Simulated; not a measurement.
CF4 on a (100) slab of ZnO (P6_3mc (No. 186)), 6 planes, outer planes ZnO (top) and ZnO (bottom), 1 a cell of 34.2 Å², relaxed and still whole (its atoms last):

```yaml
crystal:
  lattice:
    - [6.50949, 0.00000, 0.00000]
    - [0.00000, 5.25642, 0.00000]
    - [0.00000, 0.00000, 26.83005]
  atoms:
    - { symbol: Zn, position: [0.50000, 0.99838, 0.29817] }
    - { symbol: Zn, position: [0.00000, 0.99838, 0.29817] }
    - { symbol: O, position: [0.50000, 0.61952, 0.29817] }
    - { symbol: O, position: [0.00000, 0.61952, 0.29817] }
    - { symbol: Zn, position: [0.75000, 0.49838, 0.33319] }
    - { symbol: Zn, position: [0.25000, 0.49838, 0.33319] }
    - { symbol: O, position: [0.75000, 0.11952, 0.33319] }
    - { symbol: O, position: [0.25000, 0.11952, 0.33319] }
    - { symbol: Zn, position: [0.75000, 0.99838, 0.40323] }
    - { symbol: Zn, position: [0.25000, 0.99838, 0.40323] }
    - { symbol: O, position: [0.75000, 0.61952, 0.40323] }
    - { symbol: O, position: [0.25000, 0.61952, 0.40323] }
    - { symbol: Zn, position: [0.99997, 0.49454, 0.43571] }
    - { symbol: Zn, position: [0.50000, 0.49428, 0.43582] }
    - { symbol: O, position: [0.00006, 0.11711, 0.43759] }
    - { symbol: O, position: [0.49998, 0.11678, 0.43779] }
    - { symbol: Zn, position: [0.00031, 0.99531, 0.51107] }
    - { symbol: Zn, position: [0.50000, 0.99506, 0.51166] }
    - { symbol: O, position: [0.99973, 0.61742, 0.50782] }
    - { symbol: O, position: [0.49964, 0.61721, 0.50809] }
    - { symbol: Zn, position: [0.24945, 0.45819, 0.53072] }
    - { symbol: Zn, position: [0.74983, 0.45827, 0.53081] }
    - { symbol: O, position: [0.24963, 0.10983, 0.54291] }
    - { symbol: O, position: [0.75065, 0.10954, 0.54271] }
    - { symbol: F, position: [0.92531, 0.00490, 0.65727] }
    - { symbol: C, position: [0.93281, 0.75269, 0.65516] }
    - { symbol: F, position: [0.10544, 0.67870, 0.63215] }
    - { symbol: F, position: [0.92949, 0.65576, 0.70116] }
    - { symbol: F, position: [0.76964, 0.66415, 0.62975] }
```

Computed with DFT PBE+D3(BJ), scalar-relativistic, plane waves, PAW. Plane waves to 420 eV, a k mesh through Γ of 3×3×1 on the computed 29-atom cell and Gaussian smearing (0.05 eV); no spin polarisation. A dipole correction removes the field between periodic images along c.

It binds with 0.21 eV a molecule against the clean slab and the free molecule (no zero-point or thermal terms); its shortest contact is F–Zn 2.87 Å. Take first-order desorption with no barrier to adsorption, no reaction on the face and an assumed prefactor of 10^13 s⁻¹.

(1) How long does a molecule stay at 300 K?

(2) Where does its peak lie in a desorption experiment heated at 2 K/s?

(3) Is this physisorption or chemisorption?

The clean reference is an ideal cut relaxed in this small cell. Real faces with dangling bonds reconstruct or are passivated, and a lower clean face would weaken the binding, shorten τ and lower T_p.

Answers

(1) τ = ν⁻¹·exp(E/k_BT) with k_BT = 0.0259 eV: E/k_BT = 8.1, so τ ≈ 3×10^-10 s. At about one hit a site a second (10⁻⁶ mbar) the coverage is near τ × 1 s⁻¹, so a layer needs more than atmospheric pressure.

(2) The peak obeys E/(k_B·T_p²) = (ν/β)·exp(−E/k_BT_p). Solving gives T_p ≈ 81 K (E/k_BT_p = 30.2). An error of 0.1 eV in E moves it by about 38 K, and larger molecules have larger prefactors, which lowers it.

(3) The tightest contact, F–Zn 2.87 Å, is 1.60 times the sum of covalent radii, and deformation and lateral interaction add up to -0.02 eV; about 0.01 e cross the plane between them. This is physisorption.

Wall-clock times, where recorded: PBE+D3(BJ) cell relaxation (4 atoms), 8.5 s on 8 threads; PBE+D3(BJ) single point (3 runs, 5 to 29 atoms), 1.8 to 24 s each on 8 threads; PBE+D3(BJ) relaxation (4 runs, 5 to 29 atoms), 12 s to 8.9 min each on 4 to 8 threads. They ran on various AMD EPYC and Arm Neoverse processors. Launch command of the longest: `dft run input.yaml --threads 8 --pin off --max-ram 20480MiB --backend cpu --events-out ev --progress --plain --runs-dir out`. The times give a sense of scale, and aren't a controlled comparison. The hosts were shared with other jobs. The program was a development build.
